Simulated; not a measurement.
A starting guess for ZrO$_{2}$:

```yaml
crystal:
  lattice:
    - [2.99836, 0.00000, 0.00000]
    - [-1.49918, 2.59666, 0.00000]
    - [0.00000, 0.00000, 4.83699]
  atoms:
    - { symbol: Zr, position: [0.00000, 0.00000, 0.00000] }
    - { symbol: O, position: [0.33333, 0.66667, 0.25200] }
    - { symbol: O, position: [0.66667, 0.33333, 0.74800] }
```

**Question.** What pressure and largest force component does PBE (plane waves, PAW) find here?

**Answer.** 15.9 GPa and 2.47 eV/Å.

**Question.** Cell and atoms are relaxed under the start's symmetry. What changes?

**Answer.** The volume grows by 38.1 % and the energy changes by -440 meV/atom; space group P-3m1. Structure at the end of this first relaxation, on a 9 × 9 × 5 k-mesh:
```yaml
crystal:
  lattice:
    - [3.27693, 0.00000, 0.00000]
    - [-1.63846, 2.83790, 0.00000]
    - [0.00000, 0.00000, 5.59096]
  atoms:
    - { symbol: Zr, position: [0.00000, 0.00000, 0.00000] }
    - { symbol: O, position: [0.33333, 0.66667, 0.17241] }
    - { symbol: O, position: [0.66667, 0.33333, 0.82759] }
```

A made-up cell: these elements were put on the sites of a structure type; neither database checked (COD, Materials Project) lists it. It is not the phase usual at ambient conditions (space group No. 14). The cell was relaxed with PBE under the symmetry of its start; its stability against distortions is not shown here. The run is not spin-polarised. A crystal of weakly bound layers computed without a dispersion correction: the cell and the soft elastic constants depend strongly on that.

Potentials: the later of the program's two PAW sets.
